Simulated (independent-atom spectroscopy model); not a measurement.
Simulated ion backscattering from a thin film (Rutherford cross sections with L'Ecuyer screening, mean atomic weights, no energy loss or resonances); ideal resolution, and atoms about as light as the ion give no peak. Conditions: 2.3 MeV ⁴He ions, scattering angle 170°.

Question: Which composition gives this spectrum?

```
energy (keV)  relative intensity
        1301                 9.0
        1754                18.6
        2081               100.0
```

In this model the signal per atom, relative to the largest, is 0.0450 for the peak at 1301, 0.186 for the peak at 1754, 1.00 for the peak at 2081.

A. TbSi₂Ni
B. Tb₃Si₂Ni
C. TbSiNi₄
D. TbSi₃Ni₈

Answer: A. Assignments: 1301 Si, 1754 Ni, 2081 Tb. Intensity over signal per atom gives Si 9.0/0.0450 ≈ 200, Ni 18.6/0.186 ≈ 100, Tb 100.0/1.00 ≈ 100, in the ratio 2 : 1 : 1.
